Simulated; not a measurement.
## One compound in many structure types

A short materials screen. Relaxing one composition in several structure types shows which are competitive, which pressure would favour, and how volume and gap change with structure.

AlN, wurtzite serves as the reference. The reference is the lowest phase computed, which need not be the stable form in nature.

Computed with a plane-wave PAW program. energy: r²SCAN, total energy at 0 K with the change to a 700 eV cutoff added (comparable within one formula alone); volume per atom: r²SCAN, relaxed cell; gap: r²SCAN; bulk modulus: r²SCAN, equation-of-state fit.

Model: ΔE = E − E_ref; ΔV = V − V_ref; temperature scale ΔE/k_B = 11.605 K/meV × ΔE.

```csv
crystal,E (eV/atom),V (Å³/atom),gap (eV),B₀ (GPa),ΔE (meV/atom),ΔV (Å³/atom),ΔE/k_B (K)
"AlN, zinc blende",−464.220,10.43,3.94,210,24.0,0.03,280
"AlN, rock salt",−464.075,8.23,5.52,276,169.0,−2.17,2000
"AlN, 6H type, P6₃mc",−464.227,10.42,4.44,210,17.0,0.02,200
"AlN, wurtzite, reference",−464.244,10.40,4.88,210,0.0,0.00,0
"AlN, h-BN type, P6₃/mmc",−464.132,9.71,4.03,220,112.0,−0.69,1300
```

Model phases, started by placing the elements on a structure type or from a typed cell, with no claim that they are known: AlN, 6H type, P6₃mc. Runs started from generated or typed cells of the structure named: AlN, wurtzite. No claim is made that these are known or stable phases: AlN, h-BN type, P6₃/mmc, whose atoms sit on sites fixed by symmetry, so that it may be a saddle point that would fall back to wurtzite. Known as high-pressure phases, here at zero pressure: AlN, rock salt. Spin–orbit coupling is left out unless named.

Worked for AlN, h-BN type, P6₃/mmc:

- ΔE = 1000 × (−464.132 − (−464.244)) = 112.0 meV/atom
- ΔV = 9.71 − 10.40 = −0.69 Å³/atom
- ΔE/k_B: 11.605 × 112.0 = 1300 K

Ranking by ΔE, lowest first: AlN, wurtzite (0.0 ± 5.0), AlN, 6H type, P6₃mc (17.0 ± 5.0) ≈ AlN, zinc blende (24.0 ± 5.0), AlN, h-BN type, P6₃/mmc (112.0 ± 5.0), AlN, rock salt (169.0 ± 5.0). The ± follows from allowances picked for this note (energy 0.004 eV/atom, 3 meV/atom on the figure itself), carried to first order and added in quadrature, each row's own inputs moving alone; ≈ joins neighbours closer than their two ± added in quadrature. At the edge of that rule, so that a last digit could turn the call: AlN, 6H type, P6₃mc and AlN, zinc blende.

The trade-off between low ΔE and low volume per atom leaves these rows undominated: AlN, wurtzite (0.0, 10.40); AlN, h-BN type, P6₃/mmc (112.0, 9.71); AlN, rock salt (169.0, 8.23). The reference is on the front.

Denser than the reference, so favoured by pressure; with fixed volumes the enthalpies cross at P ≈ 0.1602 ΔE/|ΔV|: AlN, rock salt 0.1602 × 169.0/2.17 = 12 GPa, AlN, h-BN type, P6₃/mmc 0.1602 × 112.0/0.69 = 26 GPa. Each is against the reference alone, so another phase may come first, and differences in compressibility move them.

Vibrational free energy is left out, and phases that were not computed could lie lower. Rows are a sample of the computed phases of this formula. Limits of the draw: a spread of over 30 meV/atom, none over 0.9 eV/atom above the reference, within 8 meV/atom of the lowest or within 3 meV/atom of a neighbour. As a rule kept out of such tables: 4f compounds, open-shell compounds run without a Hubbard term, cells found unstable in the tests at hand, cells close to a higher symmetry, and runs set to a pressure or over 12 % in volume from the crystal's fullest run.
